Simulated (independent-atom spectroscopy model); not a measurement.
**Angle-resolved photoemission from 0.48 nm CuO on Al₂O₃**

Simulated: angle-resolved photoelectron peak ratio of a uniform film on a substrate, with effective attenuation lengths from TPP-2M inelastic mean free paths (nominal band gaps) corrected for elastic scattering by the single-scattering albedo, Dirac-Hartree-Slater cross sections, magic-angle geometry in the dipole approximation. Angles are from the surface normal. Film CuO (6.3 g/cm³) on Al₂O₃ (3.95 g/cm³), photon energy 1486.7 eV, peaks Cu 2p3/2 (film) and Al 2s (substrate).

Attenuation lengths: 0.933 nm for the film peak in the film, 2.00 nm for the substrate peak in the film and 2.81 nm in the substrate.

The ratio is R = R∞·[1 − exp(−d/(L_f cos θ))]/exp(−d/(L_s cos θ)), with L_f and L_s the first two lengths and R∞ = 7.474 the ratio of the bulk signals, which holds the third.

```
emission angle (°)  film/substrate ratio
                 0                  3.82
                10                  3.88
                20                  4.07
                30                  4.42
                40                  5.00
                45                  5.43
                50                  5.99
                55                  6.73
```
